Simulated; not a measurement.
Given:

Bi:
```cif
data_Bi2
_chemical_formula_sum 'Bi2'
_space_group_name_H-M_alt 'P 1'
_space_group_IT_number 1
_cell_length_a 5.06700
_cell_length_b 5.06700
_cell_length_c 5.06700
_cell_angle_alpha 60.000
_cell_angle_beta 60.000
_cell_angle_gamma 60.000
loop_
_space_group_symop_operation_xyz
  'x, y, z'
loop_
_atom_site_label
_atom_site_type_symbol
_atom_site_fract_x
_atom_site_fract_y
_atom_site_fract_z
_atom_site_occupancy
Bi1 Bi 0.00000 0.00000 0.00000 1
Bi2 Bi 0.25000 0.25000 0.25000 1
```

This is the PBEsol-relaxed structure.

Q: All from DFT-PBEsol with PAW potentials, unless another level is named. Predict the density of states at the Fermi level.

A: 0.44 states/eV per atom (mean over ±0.08 eV).

Q: Next, the gap with spin–orbit coupling?

A: none (metallic).

Space group Fd-3m (diamond). The start of the workflow was typed in or built on a structure type; neither database checked (COD, Materials Project) lists it. It is not the phase usual at ambient conditions (space group No. 166). The cell was relaxed with PBEsol under the symmetry of its start. At this level the phase is mechanically unstable. Spin–orbit coupling is left out wherever it is not named.

Potentials: the earlier of the program's two PAW sets. The files were generated under PBE; for other functionals the program regenerates the frozen cores, and for LDA and PBEsol the local potential too.
